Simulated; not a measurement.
SrSnO3:
```cif
data_O3SnSr
_chemical_formula_sum 'Sr1 Sn1 O3'
_space_group_name_H-M_alt 'P 1'
_space_group_IT_number 1
_cell_length_a 4.06004
_cell_length_b 4.06004
_cell_length_c 4.06004
_cell_angle_alpha 90.000
_cell_angle_beta 90.000
_cell_angle_gamma 90.000
loop_
_space_group_symop_operation_xyz
  'x, y, z'
loop_
_atom_site_label
_atom_site_type_symbol
_atom_site_fract_x
_atom_site_fract_y
_atom_site_fract_z
_atom_site_occupancy
Sr1 Sr 0.00000 0.00000 0.00000 1
Sn1 Sn 0.50000 0.50000 0.50000 1
O1 O 0.00000 0.50000 0.50000 1
O2 O 0.50000 0.50000 0.00000 1
O3 O 0.50000 0.00000 0.50000 1
```

Relaxed with r²SCAN.

Question: Which orbitals make up the states near the band edges in r²SCAN (plane waves, PAW)?

Answer: Top 1 eV of the valence band: O 2p 97 %. Bottom 1 eV of the conduction band: Sn 5s 58 %, O 2s 25 %, O 2p 10 %. Projections are on Löwdin-orthogonalised atomic valence shells; empty p or d shells of many metals are not among them.

Question: Tabulate the density of states.

Answer: States/eV per cell of 5 atoms, in 0.25 eV bins, energy from the valence-band maximum.

```csv
E (eV),total,O 2p,Sn 5p,Sn 5s
-7.85,0.37,0.22,0.01,0.12
-7.60,0.43,0.26,0.02,0.14
-7.35,0.50,0.30,0.02,0.15
-7.10,0.61,0.37,0.03,0.17
-6.85,0.81,0.49,0.04,0.22
-6.60,0.91,0.55,0.05,0.23
-6.35,0.83,0.52,0.06,0.19
-6.10,0.76,0.48,0.07,0.15
-5.85,0.67,0.43,0.08,0.12
-5.60,0.59,0.40,0.08,0.08
-5.35,0.46,0.31,0.08,0.05
-5.10,0.26,0.19,0.05,0.01
-4.85,0.98,0.74,0.23,0.00
-4.60,1.63,1.23,0.36,0.01
-4.35,1.61,1.21,0.32,0.02
-4.10,1.29,0.98,0.23,0.02
-3.85,1.13,0.85,0.18,0.02
-3.60,1.07,0.82,0.16,0.02
-3.35,1.10,0.86,0.14,0.02
-3.10,2.45,2.00,0.16,0.02
-2.85,3.60,3.00,0.16,0.02
-2.60,3.70,3.09,0.19,0.02
-2.35,3.96,3.48,0.15,0.02
-2.10,4.29,3.86,0.12,0.01
-1.85,3.91,3.56,0.09,0.01
-1.60,4.33,4.05,0.04,0.01
-1.35,5.35,5.06,0.05,0.01
-1.10,6.88,6.59,0.05,0.00
-0.85,7.32,7.05,0.04,0.00
-0.60,4.80,4.64,0.02,0.00
-0.35,3.02,2.95,0.01,0.00
-0.10,1.61,1.59,0.00,0.00
0.15,0.00,0.00,0.00,0.00
0.40,0.00,0.00,0.00,0.00
0.65,0.00,0.00,0.00,0.00
0.90,0.00,0.00,0.00,0.00
1.15,0.00,0.00,0.00,0.00
1.40,0.00,0.00,0.00,0.00
1.65,0.00,0.00,0.00,0.00
1.90,0.00,0.00,0.00,0.00
2.15,0.00,0.00,0.00,0.00
2.40,0.01,0.00,0.00,0.00
2.65,0.04,0.00,0.00,0.02
2.90,0.06,0.01,0.00,0.03
3.15,0.07,0.01,0.00,0.04
3.40,0.09,0.01,0.00,0.05
3.65,0.11,0.02,0.00,0.06
3.90,0.14,0.03,0.01,0.07
4.15,0.16,0.03,0.01,0.08
4.40,0.18,0.04,0.01,0.09
4.65,0.22,0.05,0.01,0.11
4.90,0.25,0.06,0.02,0.12
5.15,0.29,0.07,0.02,0.14
5.40,0.34,0.08,0.03,0.16
5.65,0.39,0.10,0.04,0.18
5.90,0.54,0.13,0.05,0.23
6.15,0.92,0.18,0.07,0.31
6.40,1.31,0.21,0.18,0.34
6.65,2.03,0.24,0.43,0.36
6.90,2.19,0.24,0.43,0.33
```

Space group Pm-3m (cubic perovskite). A made-up cell: these elements were put on the sites of a structure type; the Crystallography Open Database files this formula in space group No. 221, but the cells were not matched. Its standing as an ambient phase is unchecked. The r²SCAN relaxation kept the symmetry of its start; whether a distortion lowers the energy is not shown. Scalar-relativistic: spin–orbit coupling is off unless named, which matters more the heavier the elements.

Potentials: the later of the program's two PAW sets.
